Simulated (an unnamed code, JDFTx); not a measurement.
Li: programs and potentials compared

```
Li
1.0
    -1.75465    1.75465    1.75465
     1.75465   -1.75465    1.75465
     1.75465    1.75465   -1.75465
Li
1
Direct
  0.00000 0.00000 0.00000
```

Alike in all runs: task equation of state; functional r2SCAN; k mesh 11 × 11 × 11; occupations fermi-dirac, width 0.05 eV; no spin polarisation; no spin-orbit coupling.

| program and potentials | plane-wave cutoff (eV) | notes | equilibrium volume (Å³/atom) | bulk modulus (GPa) |
| --- | --- | --- | --- | --- |
| unnamed code, all-electron LAPW, scalar-relativistic | - | - | ? | ? |
| unnamed code, unnamed-code PAW | 500 | potentials made for PBE, which the unnamed code adapts in part | 20.99 | 13.1 |
| JDFTx, SG15-PBE-1.2 | 1088 | potentials made for PBE | 21.34 | 12.8 |

Task: Estimate from the other rows what the run with the unnamed code, all-electron LAPW, scalar-relativistic gave.

Result: Equilibrium volume 21.00 Å³/atom; bulk modulus 13.1 GPa. The other rows, which needn't bracket it: equilibrium volume 20.99 to 21.34; bulk modulus 12.8 to 13.1.

Timing: of two of the runs behind this (r2SCAN equation of state), the shorter needed 5.8 s of wall time and the longer 8.3 s, on 1 to 2 threads of AMD EPYC 7R13 (Zen 3) or Arm Neoverse V1. The hosts were shared, and the unnamed code was a development build.
